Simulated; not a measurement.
ScBeNO in space group P3m1 (No. 156; Sc on 1b, Be on 1c, O on 1b, N on 1c) at seven volumes, PBE+D3(BJ) (plane waves, PAW), shape and atoms relaxed at each. One row is withheld.

```
V (Å³/atom)  P (GPa)  gap on the k-mesh (eV)
-----------  -------  ----------------------
10.096             ?                       ?
10.429          9.67                    3.20
10.762          4.54                    3.17
11.094          0.01                    3.12
11.427         -3.95                    3.04
11.760         -7.35                    2.96
12.093        -10.30                    2.89
```

### Question
Fit the shown pressures and predict the withheld one.

### Answer
Third-order Birch–Murnaghan: P = (3/2)B₀(x^(7/2) − x^(5/2))[1 + (3/4)(B′ − 4)(x − 1)] with x = (V₀/V)^(2/3). Least squares on the six rows gives V₀ = 11.094 Å³/atom, B₀ = 140.0 GPa, B′ = 3.63. At V = 10.096, x = 1.0649 and P = 15.65 GPa. The run itself gave 15.53 GPa.

### Question
Do the same for the gap.

### Answer
A parabola in y = ln(V/V₀) gives E_g = 3.11 + (-2.0)y + (-8)y² eV; at y = -0.0943 that is 3.23 eV. The run gave 3.22 eV.

The start of the workflow was typed in or built on a structure type; neither database checked (COD, Materials Project) lists it. Whether it is the stable phase at ambient conditions was not checked. Symmetry was held in the PBE+D3(BJ) relaxation; its stability against distortions is not shown here. No spin polarisation was allowed. The volume moved by -22 % from the start of the relaxation.

Potentials: the earlier of the program's two PAW sets.
